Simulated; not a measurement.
Monolayer MoN₄Si₂ (MA2Z4 (prismatic core, outer Z over the empty site)-type, P-6m2 in the vacuum cell, 7 atoms) under equal strain ε along x and y, atoms relaxed, r²SCAN+D4 in a plane-wave PAW code. Strained cells keep size and symmetry, so buckling is not allowed; words on stability below refer to the unstrained layer.

```json
[
 {"ε (%)": "-4", "tension xx (N/m)": "-35.06", "gap on the k-mesh (eV)": "2.92"},
 {"ε (%)": "-2", "tension xx (N/m)": "-16.19", "gap on the k-mesh (eV)": "2.42"},
 {"ε (%)": "0", "tension xx (N/m)": "0.00", "gap on the k-mesh (eV)": "1.90"},
 {"ε (%)": "2", "tension xx (N/m)": "?", "gap on the k-mesh (eV)": "?"},
 {"ε (%)": "4", "tension xx (N/m)": "25.22", "gap on the k-mesh (eV)": "1.08"}
]
```

Fit the shown tensions and predict the withheld one.

A parabola gives σ = 0.05 + 753.1ε + (-3100)ε² N/m, whose slope estimates C11 + C12. At ε = 0.02 that is 13.87 N/m. The run itself gave 13.73 N/m.

Do the same for the gap, with a straight line.

E_g = 1.97 + (-22.97)ε eV gives 1.51 eV. The run gave 1.45 eV, so a line does not hold over the range.

The layer was typed in or built on a layer type; whether it exists free-standing was not checked. The r²SCAN+D4 relaxation kept the symmetry of its start; its stability against distortions is not shown here. No spin polarisation was allowed. Spin–orbit coupling is left out wherever it is not named.

Potentials: the later of the program's two PAW sets.
